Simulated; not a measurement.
The relaxed structure here is a generated cell of Mo: the first start was made by placing the elements on the sites of a structure type, and the end was not matched to a known phase here, so it may be hypothetical. Known forms of Mo include space group No. 229.

A relaxed structure of Mo. Space group P4₁2₁2 (No. 92). All values below come from PBE (plane waves to 420 eV, PAW, scalar-relativistic).

```cif
data_Mo4
_chemical_formula_sum 'Mo4'
_space_group_name_H-M_alt 'P 1'
_space_group_IT_number 1
_cell_length_a 4.97271
_cell_length_b 4.97271
_cell_length_c 2.68304
_cell_angle_alpha 90.000
_cell_angle_beta 90.000
_cell_angle_gamma 90.000
loop_
_space_group_symop_operation_xyz
  'x, y, z'
loop_
_atom_site_label
_atom_site_type_symbol
_atom_site_fract_x
_atom_site_fract_y
_atom_site_fract_z
_atom_site_occupancy
Mo1 Mo 0.18883 0.18883 0.00000 1
Mo2 Mo 0.68883 0.31117 0.75000 1
Mo3 Mo 0.31117 0.68883 0.25000 1
Mo4 Mo 0.81117 0.81117 0.50000 1
```

| Item | Result |
|---|---|
| Volume per atom | 16.59 Å³ |
| Band gap | no gap (metallic) |
| Density of states at the Fermi level | about 0.99 states/eV/atom (0.05 eV Fermi–Dirac broadening, 8×8×14 k-mesh) |
| Shortest distances | Mo–Mo 2.65 Å |
| k-mesh | 8×8×14 |

Band energies at high-symmetry points (eV from the Fermi level; labels of this space group; no spin-orbit coupling), from −5 eV up to 1.2 eV:

```tsv
point	energies
Γ	-4.00 -3.98 -3.98 -2.92 -2.63 -2.63 -2.16 -1.79 -0.78 0.03 0.03 0.55 0.94
X	-4.06 -4.06 -3.14 -3.14 -2.37 -2.37 -1.86 -1.86 0.31 0.31 0.95 0.95
M	-4.37 -4.37 -4.32 -4.32 -3.39 -3.39 -2.34 -2.34 -1.80 -1.80 -0.21 -0.21 0.99 0.99
Z	-4.48 -4.48 -4.11 -4.11 -2.34 -2.34 -2.05 -2.05 -1.37 -1.37 -0.72 -0.72 0.53 0.53
R	-4.64 -4.64 -3.96 -3.96 -3.19 -3.19 -1.58 -1.58 -1.45 -1.45 0.07 0.07 0.60 0.60
A	-4.24 -4.24 -4.24 -4.24 -2.93 -2.93 -2.93 -2.93 -0.93 -0.93 -0.93 -0.93
```

No spin polarisation in the result.

The run could not lose the symmetry of its start: the end is stationary, and may be a saddle point rather than a minimum.
